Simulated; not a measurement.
Q: InAs (rock salt, Fm-3m) is relaxed with PBE (plane waves, PAW). What lattice parameters of the conventional cell result?

A: a = 5.750 Å.

Q: Is it a metal or does it have a gap at this level?

A: No gap at this level.

A made-up cell: these elements were put on the sites of a structure type; the Crystallography Open Database copy checked does not list it. It is not the phase usual at ambient conditions (space group No. 216). Symmetry was held in the PBE relaxation; of distortions, only those at the zone centre were tested. The volume moved by 17 % from the start of the relaxation. Spin–orbit coupling is left out wherever it is not named.

Potentials: the later of the program's two PAW sets.
